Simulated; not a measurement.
GaN:
```
CELL_PARAMETERS angstrom
      0.00000     2.10995     2.10995
      2.10995     0.00000     2.10995
      2.10995     2.10995     0.00000
ATOMIC_POSITIONS crystal
  Ga 0.00000 0.00000 0.00000
  N  0.50000 0.50000 0.50000
```

Relaxed with PBEsol.

Problem. Give the optical modes at the zone centre with their infrared activity from DFPT, plane-wave PAW PBEsol.

Solution. Transverse frequencies, without the LO–TO term; a row sums one degenerate level.

```
ω (cm⁻¹)  degeneracy  IR ((D/Å)²/amu)  activity  symmetry
--------  ----------  ---------------  --------  --------
248                3            75.76        IR       T1u
```

Problem. How high does the top mode go among those that the LO–TO term moves?

Solution. 641 cm⁻¹ for q along x.

Space group Fm-3m (rock salt). This is a known high-pressure phase of the composition, computed here at zero pressure and temperature. Symmetry was held in the PBEsol relaxation; phonons on a q-mesh show no instability.

Potentials: the earlier of the program's two PAW sets. The files were generated under PBE; for other functionals the program regenerates the frozen cores, and for LDA and PBEsol the local potential too.
